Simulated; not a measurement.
Data:

MnTiS2:
```xyz
4
Lattice="3.2859 0.0000 0.0000 -1.6429 2.8457 0.0000 0.0000 0.0000 5.9902" Properties=species:S:1:pos:R:3 pbc="T T T"
S      1.6429     0.9486     4.4548
Ti     0.0000     0.0000     0.0000
S      0.0000     1.8971     1.5355
Mn     0.0000     0.0000     2.9951
```
The run is spin-polarised.

This is the PBE+D3(BJ)-relaxed structure.

### Question
All from DFT-PBE+D3(BJ) with PAW potentials, unless another level is named. Estimate the magnetic order.

### Answer
ferromagnetic.

### Question
Give the Bader charges.

### Answer
S -1.20, Ti +1.44, Mn +0.95 e.

Space group P-3m1. The cell is a constructed one: a structure type filled with these elements; neither database checked (COD, Materials Project) lists it. Its standing as an ambient phase is unchecked. The cell was relaxed with PBE+D3(BJ) under the symmetry of its start; whether a distortion lowers the energy is not shown. Spin order of the final state: ferromagnetic, chosen from 5 collinear starts compared on coarse meshes (ties went to the first, and starts can fall back to one state), not a proven ground state. No Hubbard U is applied.

Potentials: the later of the program's two PAW sets.
